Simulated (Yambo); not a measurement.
Yambo run on ZnO (zinc blende, space group F-43m, No. 216). The wavefunctions are PBEsol (pw.x of Quantum ESPRESSO, ONCV potentials, no spin-orbit coupling) ones on a 6×6×6 mesh (13 occupied bands); a = b = c = 3.212 Å, α = β = γ = 60.00°.

Yambo input:

```
rim_cut
gw0
dyson
el_el_corr
HF_and_locXC
ppa
em1d
RandQpts= 1000000
RandGvec= 1 Ry
FFTGvecs= 10 Ry
EXXRLvcs= 84 Ry
VXCRLvcs= 336 Ry
Chimod= "HARTREE"
% BndsRnXp
 5 | 61 |
%
NGsBlkXp= 10 Ry
% LongDrXp
 1.0 | 1.0 | 1.0 |
%
PPAPntXp= 27.2114 eV
% GbndRnge
 1 | 61 |
%
GTermKind= "BG"
DysSolver= "n"
ExtendOut
% QPkrange
 1 | 1 | 13 | 14 |
%
```

k points by index: 1 = Γ.

Table of the .qp output:

```
#    K-point    Band    Eo [eV]    E [eV]    E-Eo [eV]    Vxc [eV]    Vnlxc [eV]    Sc|Eo [eV]    Sc|E [eV]    dSc/dw|Eo [eV]    Re(Z)    Im(Z)
#
    1    13    0.000000    0.330883    0.330883    -13.19271    -14.61570    1.799370    1.753876    -3.742029    0.879107    -0.768960E-3
    1    14    0.667567    1.473184    0.805618    -12.76842    -8.231745    -3.595001    -3.731057    -4.595215    0.855526    -0.803719E-3
```
(The two width columns are left out.) Convergence of these settings isn't established.

Geometry relaxed with PBEsol.

This is not the ordinary phase of the substance.
